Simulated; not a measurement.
Crystals of one structure type (NiAs type), relaxed and computed with DFT-PBE with PAW potentials.

```tsv
crystal	a (Å)	V (Å³/atom)	ΔH_f (eV/atom)
SiGe	3.675	18.39	0.40
GeMo	3.199	16.06	-0.05
GeRh	3.656	16.19	-0.47
SnGe	3.973	24.72	0.20
HfSi	3.738	20.12	-0.44
HfGe	[?]	[?]	[?]
GeW	3.192	16.09	0.24
```

Q: Some entries are withheld; supply them.

A: 
- HfGe, a (Å): 3.817
- HfGe, V (Å³/atom): 21.02
- HfGe, ΔH_f (eV/atom): -0.49

Constructed cells (a structure type filled with these elements, in neither database checked): SiGe, NiAs type; GeMo, NiAs type; GeRh, NiAs type; SnGe, NiAs type; HfSi, NiAs type; HfGe, NiAs type; GeW, NiAs type. All cells were relaxed under the symmetry of their starts (and spin orders); stability against distortions was not tested throughout. Rows with no word on spin ran without spin polarisation. Scalar-relativistic: spin–orbit coupling is off unless named, which matters more the heavier the elements.

Potentials: the later of the program's two PAW sets.

Formation energies count from the lowest solids of the elements computed at the same level, not from gases.
